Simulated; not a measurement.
SbPt:
```xyz
2
Lattice="3.3735 0.0000 0.0000 0.0000 3.3735 0.0000 0.0000 0.0000 3.3735" Properties=species:S:1:pos:R:3 pbc="T T T"
Pt     0.0000     0.0000     0.0000
Sb     1.6868     1.6868     1.6868
```

Relaxed with PBEsol. Special points in fractions of this cell's reciprocal vectors: Γ (0.000, 0.000, 0.000); X (0.000, 0.500, 0.000); M (0.500, 0.500, 0.000); R (0.500, 0.500, 0.500).

Task: List the band energies nearest the Fermi level at these points for the unnamed program at the PBEsol level (PAW).

Result: In eV from the Fermi level; about four levels below and three above (degenerate sets whole), none deeper than 8.9 eV; points with the same levels are listed once. The level at M 0.01 eV above the Fermi level is too close to it for its side to be certain: the Fermi level itself moves by more than that with the k-mesh.

```csv
k,below,above
Γ,-4.33 -4.33 -2.37 -2.37 -2.37,0.47 0.47 0.47
X,-3.85 -3.85 -2.34 -1.39,4.97 4.97 6.31
M,-3.05 -3.05 -1.50 -0.89,0.01 3.54 8.93 8.93
R,-6.21 -6.21 -6.21 -1.44 -1.44,1.57 1.57 1.57
```

Space group Pm-3m (CsCl type). The cell is a constructed one: a structure type filled with these elements; neither database checked (COD, Materials Project) lists it. COD files the formula under space group No. 194. Its standing as an ambient phase is unchecked. The cell was relaxed with PBEsol under the symmetry of its start. At this level the smallest eigenvalue of the elastic tensor is slightly negative (-3 GPa), but a metal's shear constants depend on k-mesh and smearing, so its mechanical stability is undecided. The run is not spin-polarised. Scalar-relativistic: spin–orbit coupling is off unless named, which matters more the heavier the elements.

Potentials: the earlier of the program's two PAW sets. The files were generated under PBE; for other functionals the program regenerates the frozen cores, and for LDA and PBEsol the local potential too.
